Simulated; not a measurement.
**How far is this TiB₆ from the hull?**

All numbers below come from DFT PBE+D3(BJ), scalar-relativistic, plane waves, PAW. All cells share a 420 eV cutoff and Γ-centred k meshes spaced at most about 0.3 Å⁻¹ (about 0.25 or finer for metals, 2π included). No spin polarisation.

Energies over the elements count from the elements' standard structures at the same level, with no fitted energy shifts.

All energies are static (0 K, no zero-point motion).

The competitors are the elements and 3 reference phases of this chemical system (from databases or known types: Ti3B4, TiB, TiB2), relaxed at the same level; other known phases may be missing.


```xyz
7
Lattice="5.3919 0.0000 0.0000 -2.6960 4.6696 0.0000 0.0000 0.0000 2.5242" Properties=species:S:1:pos:R:3 pbc="T T T"
Ti    0.0000    0.0000    1.2621
B     0.9362    1.6216    0.0000
B    -1.7597    3.0480    0.0000
B     3.5195    0.0000    0.0000
B    -0.9362    1.6216    0.0000
B     1.7597    3.0480    0.0000
B     1.8724    0.0000    0.0000
```

Problem. Is it stable, and against what?

Solution. Not stable. Its formation energy is 0.349 eV/atom. The lowest competing mixture at this composition is this:

| phase | space group | source | share of atoms | ΔE_f (eV/atom) |
| --- | --- | --- | --- | --- |
| B | - | element | 0.5714 | 0.000 |
| TiB2 | P6/mmm (No. 191) | Materials Project | 0.4286 | -1.148 |

The mixture lies at -0.492 eV/atom, and the candidate lies 0.84 eV/atom above it. The candidate matches no cell in the subsets of the Crystallography Open Database and the Materials Project at hand. The margin is far too high for a likely synthesis. It holds B–B nets (shortest 1.65 Å).
